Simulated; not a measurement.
How far is this Hf₂MgO₂ from the hull?

The calculation used DFT PBE, scalar-relativistic, plane waves, PAW. All cells share a 420 eV cutoff and Γ-centred k meshes spaced at most about 0.3 Å⁻¹ (about 0.25 or finer for metals, 2π included). No spin polarisation.

Energies over the elements count from the elements' standard structures at the same level (O₂ as a molecule), with no fitted energy shifts.

All energies are static (0 K, no zero-point motion). These runs have no spin–orbit coupling, which can matter for Hf.

The competitors are the elements and 4 reference phases of this chemical system (from databases or known types: Hf3Mg, HfO2, MgO, MgO2), relaxed at the same level; other known phases may be missing.

The candidate was reached from: K2NiO2 type (I4/mmm).

```cif
data_structure
_symmetry_space_group_name_H-M 'I4/mmm'
_symmetry_Int_Tables_number 139
_cell_length_a 3.0222
_cell_length_b 3.0222
_cell_length_c 16.2681
_cell_angle_alpha 90.000
_cell_angle_beta 90.000
_cell_angle_gamma 90.000
_cell_volume 148.59
loop_
_atom_site_label
_atom_site_type_symbol
_atom_site_symmetry_multiplicity
_atom_site_Wyckoff_symbol
_atom_site_fract_x
_atom_site_fract_y
_atom_site_fract_z
_atom_site_occupancy
Mg1 Mg 2 a 0.00000 0.00000 0.00000 1
Hf1 Hf 4 e 0.50000 0.50000 0.17366 1
O1 O 4 e 0.50000 0.50000 0.36962 1
```

Q: Is it stable, and against what?

A: Not stable. Its formation energy is -1.816 eV/atom. The lowest competing mixture at this composition is this:

| phase | space group | source | share of atoms | ΔE_f (eV/atom) |
| --- | --- | --- | --- | --- |
| Hf | - | element | 0.3000 | -0.0012 |
| HfO2 | P2_1/c (No. 14) | Materials Project | 0.3000 | -3.461 |
| MgO | Fm-3m (No. 225) | Materials Project | 0.4000 | -2.685 |

The lowest database cell of Hf (-0.0012) lies slightly below the reference, hence the non-zero entry.

The mixture lies at -2.113 eV/atom, and the candidate lies 0.30 eV/atom above it. The candidate matches no cell in the subsets of the Crystallography Open Database and the Materials Project at hand. A phase this far over the hull is unlikely to be made.
